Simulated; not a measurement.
Sn2TeO: balancing the decomposition

Level of theory: DFT PBE, scalar-relativistic, plane waves, PAW. All cells share a 420 eV cutoff and Γ-centred k meshes spaced at most about 0.3 Å⁻¹ (about 0.25 or finer for metals, 2π included). No spin polarisation.

Energies over the elements count from the elements' standard structures at the same level (O₂ as a molecule), with no fitted energy shifts. The references include grey tin.

Temperature and zero-point effects are left out. Weakly bound directions are ill-defined at this level, which has no dispersion term (SnO P4/nmm). These runs have no spin–orbit coupling, which can matter for Te. The reference form of Te is held partly by dispersion forces, which this level lacks.

A trial structure of Sn2TeO (reached from: KCeS2 type (R-3m); relaxed: space group R-3m (No. 166), a = 4.075 Å, c = 19.702 Å) has a formation energy of -0.427 eV/atom. At its composition the lowest mixture among the elements and 12 reference phases computed alike (others may be missing) consists of these:

```tsv
phase	source	ΔE_f (eV/atom)
SnO (P4/nmm)	COD	-1.261
SnTe (Fm-3m)	Materials Project	-0.288
```

Task: Write the balanced decomposition and find its energy per atom, per formula unit and per mole of formula units.

Result: Balancing Sn, Te and O gives Sn2TeO → SnO + SnTe. The left side holds 4 atoms, and the products take 2/4 (SnO) and 2/4 (SnTe) of them. The mixture therefore lies at 2/4 × (-1.261) + 2/4 × (-0.288) = -0.775 eV/atom. The reaction energy is -0.775 − (-0.427) = -0.348 eV/atom. Times 4 atoms that is -1.392 eV per Sn2TeO, and times 96.485 it is -134 kJ per mole of Sn2TeO. Decomposition is downhill, so the trial structure is unstable against this mixture.
